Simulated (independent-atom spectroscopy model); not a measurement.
**X-ray reflectivity of GaP / TaN / Ta / WO₃ / Si**

Calculated: specular X-ray reflectivity by Parratt recursion with Névot-Croce roughness and Henke factors; no beam divergence or background; θ is the grazing angle of incidence, not 2θ. Photon energy 17479.3 eV; layers from the top.

```csv
layer,density (g/cm³),thickness (nm),roughness of its top (nm)
GaP,4.12,1.59,0.53
TaN,12.19,9.91,0.53
Ta,15.34,29.2,0.66
WO₃,7.05,4.39,0.72
Si,2.33,substrate,0.42
```

(θ (°), log₁₀ R): (0.060, -0.02), (0.070, -0.02), (0.080, -0.03), (0.090, -0.03), (0.100, -0.03), (0.110, -0.04), (0.120, -0.04), (0.130, -0.05), (0.140, -0.06), (0.150, -0.07), (0.160, -0.08), (0.170, -0.09), (0.180, -0.11), (0.190, -0.13), (0.200, -0.18), (0.210, -0.25), (0.220, -0.42), (0.230, -0.93), (0.240, -1.60), (0.250, -1.36), (0.260, -1.15), (0.270, -1.27), (0.280, -1.32), (0.290, -1.32), (0.300, -1.52), (0.310, -1.82), (0.320, -1.85), (0.330, -1.91), (0.340, -2.33), (0.350, -2.92), (0.360, -2.43), (0.370, -2.42), (0.380, -3.07), (0.390, -2.89), (0.400, -2.35), (0.410, -2.35), (0.420, -2.82), (0.430, -3.15), (0.440, -2.54), (0.450, -2.42), (0.460, -2.71), (0.470, -3.73), (0.480, -3.30), (0.490, -2.86), (0.500, -2.94), (0.510, -3.53), (0.520, -4.30), (0.530, -3.46), (0.540, -3.40), (0.550, -3.86)

The reflectivity stays below one half from 0.22° on. Away from its ends the grid shows 6 minima deeper than 0.02 in log₁₀ R, and log₁₀ R is -3.9 at 0.55°.
